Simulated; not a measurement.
Computed minus measured bulk modulus (%) for the class «crystals with elements from indium on», with measured values reduced to the static lattice (zero-point effects removed); static-lattice DFT (plane waves, PAW), no fitted corrections.

The last column compares like with like; the sets of the other columns can differ by functional.

```csv
functional,phases,mean,median,mean absolute,10th percentile,90th percentile,share above zero (%),"mean absolute, this / PBE on shared phases (number)"
PBE,12,-13,-17,13,-23,-2,0,–
PBEsol,9,2,2,6,-6,8,56,6 / 14 (9)
r²SCAN,9,-8,-2,10,-26,2,33,10 / 14 (9)
LDA,10,8,6,8,0,16,90,8 / 16 (9)
```

PBE: Some cases that may be named, with their rank among the 12 from the lowest: Sb, A7 (α-As type) -24 % (rank 1); Au, fcc (Cu type) -23 % (rank 2); InAs, zinc blende -17 % (rank 6); Sn, diamond -17 % (rank 7); Hf, hcp (Mg type) -2 % (rank 11); Ta, bcc (W type) -1 % (rank 12).

Main sources of the measured values: Daniel Mejia-Rodriguez, S. B. Trickey, Physical review. B. (2018), arXiv:1807.09216 (5); Vázquez-Parga, Fernández-Martínez, Viñes, J. Chem. Theory Comput. (2023), doi:10.1021/acs.jctc.3c00612 (4); K. Lejaeghere, V. Van Speybroeck, G. Van Oost et al., Critical reviews in solid state and materials sciences (2013), arXiv:1204.2733 (2); H. Levämäki, M. P. J. Punkkinen, K. Kokko et al., Physical Review B (2014), arXiv:1402.3671 (2). Thermal and zero-point effects are part of the differences unless removed. Counted is every phase computed here with the space group of the measured one (and its sites, where the table gives them), a cell at rest and a checked measured value, whatever its miss; left out are measured values whose sources disagree or whose phase is assumed, fits that failed or disagreed with the elastic tensor, solids of gases (flat energy surfaces), α-Mn (its cell cannot hold its order), one run of grey As with plain r²SCAN (listed as faulty; its layers came apart, a miss of about +30 % in volume), phases set aside for tests, runs that warned of a lower state, left its symmetry open or disagreed on a gap between mesh and path, and filed cells over 0.3 eV/atom above the elements; 16 phases of this class that reached the table have a measured value on another basis or fall under these rules. The largest misses, which weigh on the means more than on the medians, may be other minima, other states or faults of the measured value.

Not the usual ambient phase: Sn, diamond. All cells were relaxed under the symmetry of their starts (and spin orders); stability against distortions was not tested throughout. Named crystals with no word on spin ran without spin polarisation. Spin–orbit coupling is left out wherever it is not named.

Potentials: the earlier of the program's two PAW sets. The files were generated under PBE; for other functionals the program regenerates the frozen cores, and for LDA and PBEsol the local potential too.

The program is a plane-wave DFT code.
